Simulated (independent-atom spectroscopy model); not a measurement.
# Ion backscattering of Sm₂Fe₁₇C₂

Material: Sm₂Fe₁₇C₂, density 7.854 g/cm³ (from a DFT-relaxed cell). Calculated for a thin film: kinematic factor at the mean atomic weight, Rutherford cross section in the laboratory frame with L'Ecuyer screening, area = atoms × cross section. Energy loss, isotope splitting and nuclear resonances are left out, resolution is ideal, and atoms about as light as the ion give no peak.

Conditions: 2 MeV ⁴He ions, scattering angle 170°.

```tsv
energy (keV)	assignment	relative intensity	kinematic factor	cross section (b/sr)
505	C	0.50	0.2526	0.0375
1504	Fe	100.0	0.7520	0.877
1799	Sm	66.9	0.8997	4.99
```
